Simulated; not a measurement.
Screening note. A quarter-wave layer cancels reflection when its index is the square root of the substrate's.

Ge serves as the reference. The reference is the substrate, in air, at normal incidence and 1064 nm. Its own row shows the bare surface.

Methods, by column: ε∞: r²SCAN, linear response, mean over directions (which differ by under 30 %); gap: HSE06, on its own or a semilocal cell. Cells of the HSE06 gaps: the r²SCAN cell for Ga3AlN4 (P-43m, cP8); its own cell for 6H-ZnO, 6H-ZnS, β-Ga2O3, Ge.

Started from generated or typed cells, with no claim that the phase is known: 6H-ZnO. Runs started from generated or typed cells of the structure named: Ge. Whether these are the forms stable at ambient conditions was not checked: 6H-ZnS. No claim is made that these are known or stable phases: Ga3AlN4 (P-43m, cP8). Of the phases: the Γ and L minima of Ge lie closer than these levels can tell, and the real crystal has its minimum at L. Spin–orbit coupling is left out unless named; in separate runs it moves the gap by Ge −0.09 eV (r²SCAN); it moves the gap of Ga3AlN4 (P-43m, cP8), β-Ga2O3 by under 0.05 eV. By their computed gaps these absorb at this wavelength, so their figures hold only nominally: Ge.

| crystal | ε∞ | E_g (eV) |
|---|---|---|
| Ga3AlN4 (P-43m, cP8) | 5.12 | 3.63 |
| 6H-ZnO | 4.47 | 2.42 |
| 6H-ZnS | 5.44 | 3.30 |
| β-Ga2O3 | 3.77 | 4.17 |
| Ge (diamond type), reference | 17.6 | 0.73 |

The figures follow from the printed values by these rules: n = √ε∞; thickness = λ/4n; R = ((n_s − n²)/(n_s + n²))², n_s the substrate's index.

Compute n, quarter wave and reflectance for β-Ga2O3, showing the steps.


1. n = √3.77 = 1.942
2. quarter wave: 1064/(4 × 1.942) = 137 nm
3. R = 100 × ((4.195 − 1.942²)/(4.195 + 1.942²))² = 0.28 %

Which order results for reflectance (lowest first)?

The same steps for every row:

```tsv
crystal	n	quarter wave (nm)	reflectance (%)
Ga3AlN4 (P-43m, cP8)	2.263	118	0.99
6H-ZnO	2.114	126	0.10
6H-ZnS	2.332	114	1.7
β-Ga2O3	1.942	137	0.28
Ge (diamond type), reference	4.195	63	38
```

Ranking by reflectance, lowest first: 6H-ZnO (0.10 ± 0.18) ≈ β-Ga2O3 (0.28 ± 0.28), Ga3AlN4 (P-43m, cP8) (0.99 ± 0.50) ≈ 6H-ZnS (1.7 ± 0.64). The ± follows from allowances picked for this note (ε∞ 5 %, 0.075 % on the figure itself), carried to first order and added in quadrature, each row's own inputs moving alone; ≈ joins neighbours closer than their two ± added in quadrature.

The ideal index is √4.195 = 2.05.

ε∞ is the long-wavelength electronic value; dispersion raises indices towards the gap. Anisotropic crystals enter by their mean, and deposited films are often less dense. Where several phases of a formula are at hand, those over 0.1 eV/atom above the lowest were not drawn (by r²SCAN where it compared them, else by the largest value; a layered or molecular lowest phase counts only with a dispersion term); other phases could lie lower still. Crystals of Pb, Bi, Tl or Hg, those whose gap spin–orbit coupling moves by over 0.3 eV, and those of Te, I or Sb with no such test at hand were not drawn. Rows are a sample, mostly of low-index crystals, kept where two or more cut the reflection markedly; agreement with measurement did not enter. Limits of the draw: gap over 0.6 eV, ε∞ under 5.5 but for familiar substrates; for ε, a gap over 0.5 eV at its level, values under 300, no layered crystals; no unfamiliar magnets, and cubic perovskites only if shown or known to be stable. As a rule kept out of such tables: 4f compounds, open-shell compounds run without a Hubbard term, cells found unstable in the tests at hand, cells close to a higher symmetry, and runs set to a pressure or over 12 % in volume from the crystal's fullest run.
